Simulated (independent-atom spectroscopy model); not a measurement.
X-ray reflectivity of C / In / GaAs / Bi₂Se₃ / Si

Simulated: specular X-ray reflectivity by Parratt recursion with Névot-Croce roughness and Henke factors; no beam divergence or background; θ is the grazing angle of incidence, not 2θ. Photon energy 8047.8 eV; layers from the top.

```csv
layer,density (g/cm³),thickness (nm),roughness of its top (nm)
C,1.96,46.8,0.15
In,6.87,3.95,0.67
GaAs,4.89,2.1,0.31
Bi₂Se₃,6.44,12.3,0.1
Si,2.33,substrate,0.12
```

(θ (°), log₁₀ R): (0.070, 0.00), (0.090, 0.00), (0.110, 0.00), (0.130, 0.00), (0.150, 0.00), (0.170, 0.00), (0.190, 0.00), (0.210, -0.02), (0.230, -0.05), (0.250, -0.08), (0.270, -0.18), (0.290, -0.13), (0.310, -0.28), (0.330, -0.46), (0.350, -0.52), (0.370, -1.07), (0.390, -2.75), (0.410, -2.38), (0.430, -1.38), (0.450, -1.23), (0.470, -1.56), (0.490, -1.61), (0.510, -1.49), (0.530, -1.79), (0.550, -2.66), (0.570, -3.27), (0.590, -2.35), (0.610, -1.91), (0.630, -1.91), (0.650, -2.17), (0.670, -1.99), (0.690, -1.83), (0.710, -2.04), (0.730, -2.53), (0.750, -2.53), (0.770, -2.48), (0.790, -2.71), (0.810, -3.09), (0.830, -3.50), (0.850, -2.84), (0.870, -2.48), (0.890, -2.56), (0.910, -2.93), (0.930, -2.77), (0.950, -2.62), (0.970, -2.93), (0.990, -3.78), (1.010, -3.45), (1.030, -3.48), (1.050, -4.22), (1.070, -3.79), (1.090, -3.90), (1.110, -5.18), (1.130, -3.60), (1.150, -3.50), (1.170, -4.34), (1.190, -4.11), (1.210, -3.64), (1.230, -4.17), (1.250, -4.25)

The reflectivity stays below one half from 0.33° on. Away from its ends the grid shows 12 minima deeper than 0.02 in log₁₀ R, and log₁₀ R is -4.2 at 1.25°. Above the critical angle this step would barely resolve the fastest fringes.
